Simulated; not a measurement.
A decomposition energy, worked out: SnSe5

Computed with DFT PBE, scalar-relativistic, plane waves, PAW. Settings: cutoff 420 eV, Γ-centred meshes spaced at most about 0.3 Å⁻¹, and about 0.25 Å⁻¹ or finer for metals (2π included), Gaussian smearing. No spin polarisation.

Energies over the elements count from the elements' standard structures at the same level, with no fitted energy shifts. The references include grey tin.

Temperature and zero-point effects are left out. No dispersion correction is applied, so the spacing and binding between layers, chains or molecules are poorly described (SnSe5 P-6m2, SnSe2 P-3m1). The reference form of Se is held partly by dispersion forces, which this level lacks.

A trial structure of SnSe5 (reached from: Mg5Cd type (P-6m2); relaxed: space group P-6m2 (No. 187), a = 3.825 Å, c = 11.543 Å) has a formation energy of 0.155 eV/atom. At its composition the lowest mixture among the elements and 3 reference phases computed alike (others may be missing) consists of these:

| phase | source | ΔE_f (eV/atom) |
| --- | --- | --- |
| Se (solid) | element | 0.000 |
| SnSe2 (P-3m1) | COD | -0.342 |

Question: Write the balanced decomposition and find its energy per atom, per formula unit and per mole of formula units.

Answer: Balancing Sn and Se gives SnSe5 → 3 Se + SnSe2. The left side holds 6 atoms, and the products take 3/6 (Se) and 3/6 (SnSe2) of them. The mixture therefore lies at 3/6 × (0.000) + 3/6 × (-0.342) = -0.171 eV/atom. The reaction energy is -0.171 − (0.155) = -0.326 eV/atom. Times 6 atoms that is -1.956 eV per SnSe5, and times 96.485 it is -189 kJ per mole of SnSe5. Decomposition is downhill, so the trial structure is unstable against this mixture.
